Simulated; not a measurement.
A distorted cell of Na2S (anti-fluorite):

```yaml
crystal:
  lattice:
    - [0.00000, 6.56784, 6.56784]
    - [3.28392, 3.28392, 6.56784]
    - [3.28392, 3.28392, 0.00000]
  atoms:
    - { symbol: Na, position: [0.98847, 0.26153, 0.26153] }
    - { symbol: Na, position: [0.51153, 0.23847, 0.23847] }
    - { symbol: Na, position: [0.98847, 0.76153, 0.76153] }
    - { symbol: Na, position: [0.51153, 0.73847, 0.73847] }
    - { symbol: S, position: [0.01827, 0.98173, 0.01827] }
    - { symbol: S, position: [0.48173, 0.01827, 0.98173] }
```

All values below come from PBE (plane waves to 420 eV, PAW, scalar-relativistic). k mesh 9×9×9 (Γ-centred), Fermi-Dirac smearing 0.05 eV. Stress and pressure are positive under compression. Na2S was relaxed with its symmetry unable to fall.

**Question.** Predict the force on every atom, in eV/Å.

**Answer.** 
| atom | Fx | Fy | Fz |
|---|---|---|---|
| Na1 | -0.147 | 0.000 | 0.000 |
| Na2 | 0.147 | 0.000 | 0.000 |
| Na3 | -0.147 | 0.000 | 0.000 |
| Na4 | 0.147 | 0.000 | 0.000 |
| S5 | 0.000 | -0.316 | 0.000 |
| S6 | 0.000 | 0.316 | 0.000 |

(A displaced cell: forces are minus the slopes of the energy, force constants its curvatures, and phonons follow from these.)
